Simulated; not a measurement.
CeCd₃:
```
CeCd3
1.0
    0.00000     3.65050     3.65050
    3.65050     0.00000     3.65050
    3.65050     3.65050     0.00000
Ce Cd
1 3
Direct
  0.00000   0.00000   0.00000
  0.50000   0.50000   0.50000
  0.75000   0.75000   0.75000
  0.25000   0.25000   0.25000
```
The run started spin-polarised and ended ferromagnetic, with a final moment of -1.15 μB per cell (↓ is the majority spin).

Relaxed with r²SCAN. Special points in fractions of this cell's reciprocal vectors: Γ (0.000, 0.000, 0.000); X (0.500, 0.000, 0.500); U (0.625, 0.250, 0.625); K (0.375, 0.375, 0.750); L (0.500, 0.500, 0.500); W (0.500, 0.250, 0.750).

Problem. List the band energies nearest the Fermi level at these points for the unnamed program at the r²SCAN level (PAW).

Solution. In eV from the Fermi level; about four levels below and three above (degenerate sets whole), none deeper than 8.9 eV; points with the same levels are listed once.

```tsv
k	below	above
Γ ↑	-0.78 -0.78 -0.78 -0.09	0.92 0.92 0.92
X ↑	-4.16 -2.94 -0.85 -0.85	1.35 1.37 1.37
U ↑	-3.97 -3.76 -0.91 -0.66	1.23 1.36 1.37
L ↑	-5.04 -1.13 -1.13 -0.02	1.14 1.14 1.41
W ↑	-4.22 -3.76 -3.76 -2.22	0.77 0.77 1.38 1.38 1.38
Γ ↓	-1.20 -0.99 -0.99 -0.99	0.20 0.20 0.20
X ↓	-3.08 -0.91 -0.91 -0.55	0.48 0.49 0.49
U ↓	-3.85 -0.95 -0.82 -0.56	0.47 0.49 0.51
L ↓	-5.09 -1.22 -1.22 -0.83	0.00 0.46 0.46
W ↓	-3.84 -3.84 -2.29 -0.55	0.40 0.40 0.49
```

Space group Fm-3m. The first step of the workflow began from a Materials Project structure, measured or hypothetical; the Crystallography Open Database copy checked does not list it. With Ce and Cd taken as one species the cell has the higher symmetry Im-3m, so it may be an ordered model of a mixed-site phase. Whether it is the stable phase at ambient conditions was not checked. The cell was relaxed with r²SCAN under the symmetry of its start; its stability against distortions is not shown here. Magnetic state: ferromagnetic, chosen from 4 collinear starts compared on coarse meshes (ties went to the first, and starts can fall back to one state), not a proven ground state. The 4f shell is in the valence, and the state reached may lie above the lowest one. Other orbital occupations within this spin state were not tried. No Hubbard U is applied. Spin–orbit coupling is left out wherever it is not named.

Potentials: the later of the program's two PAW sets.
